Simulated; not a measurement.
Te2Mo in space group P6_3/mmc (No. 194; Te on 4f, Mo on 2c) at seven volumes, plane-wave PAW LDA, shape and atoms relaxed at each. One row is withheld.

| V (Å³/atom) | P (GPa) |
|---|---|
| 21.826 | 5.98 |
| 22.546 | 3.39 |
| 23.265 | 1.44 |
| 23.985 | 0.00 |
| 24.704 | ? |
| 25.424 | -1.44 |
| 26.143 | -1.64 |

### Question
Fit the shown pressures and predict the withheld one.

### Answer
Third-order Birch–Murnaghan: P = (3/2)B₀(x^(7/2) − x^(5/2))[1 + (3/4)(B′ − 4)(x − 1)] with x = (V₀/V)^(2/3). Least squares on the six rows gives V₀ = 24.018 Å³/atom, B₀ = 36.38 GPa, B′ = 12.63. At V = 24.704, x = 0.9814 and P = -0.85 GPa. The run itself gave -0.94 GPa.

The cell was relaxed with LDA under the symmetry of its start. No spin polarisation was allowed. A crystal of weakly bound layers computed without a dispersion correction: the cell and the soft elastic constants depend strongly on that. Scalar-relativistic: spin–orbit coupling is off unless named, which matters more the heavier the elements.

Potentials: the earlier of the program's two PAW sets. The files were generated under PBE; for other functionals the program regenerates the frozen cores, and for LDA and PBEsol the local potential too.
